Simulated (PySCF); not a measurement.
What different calculations give for CHO2+ (SMILES O=C=[OH+])

**Molecular properties.** Highest occupied level: -19.30 eV (B3LYP/def2-TZVPD, PySCF) [1]. Highest occupied level: -17.88 eV (PBE/def2-TZVPD, PySCF) [2]. Highest occupied level: -19.60 eV (PBE0/def2-TZVPD, PySCF) [2]. Highest occupied level: -18.26 eV (r2SCAN/def2-TZVPD, PySCF) [1]. Mean static polarisability: 15.1 bohr³ (B3LYP/def2-TZVPD, PySCF) [1]. Mean static polarisability: 15.3 bohr³ (PBE/def2-TZVPD, PySCF) [2]. Mean static polarisability: 14.8 bohr³ (PBE0/def2-TZVPD, PySCF) [2]. Mean static polarisability: 15.0 bohr³ (r2SCAN/def2-TZVPD, PySCF) [1]. Orbital gap: 10.43 eV (B3LYP/def2-TZVPD, PySCF) [1]. Orbital gap: 8.16 eV (PBE/def2-TZVPD, PySCF) [2]. Orbital gap: 11.12 eV (PBE0/def2-TZVPD, PySCF) [2]. Orbital gap: 8.88 eV (r2SCAN/def2-TZVPD, PySCF) [1].

[1] gas phase, geometry B3LYP-D3(BJ)/def2-TZVP. [2] gas phase, geometry PBE0-D3(BJ)/def2-TZVP.

Each value carries the errors of the level beside it; levels differ from row to row.
